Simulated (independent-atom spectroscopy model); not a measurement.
Rb₂SnH₁₂N₆: neutron scattering length density

Material: Rb₂SnH₁₂N₆, density 2.804 g/cm³ (from a DFT-relaxed cell). Computed from tabulated neutron scattering lengths and cross sections; absorption goes as the wavelength, and magnetic scattering is left out.

Wavelength 1.798 Å, hydrogen as the natural mixture.

| Quantity | Value |
| --- | --- |
| Scattering length density | 1.39 × 10⁻⁶ Å⁻² |
| Critical q | 0.00834 Å⁻¹ |
| Absorption coefficient | 0.0734 cm⁻¹ |
| Incoherent coefficient | 4.23 cm⁻¹ |
| N × coherent cross section (no crystal structure) | 0.458 cm⁻¹ |
| 1/e length, absorption and incoherent | 2.32 mm |
| X-ray scattering length density at Cu Kα (rₑNΣf₁, Henke) | 21.9 × 10⁻⁶ Å⁻² |
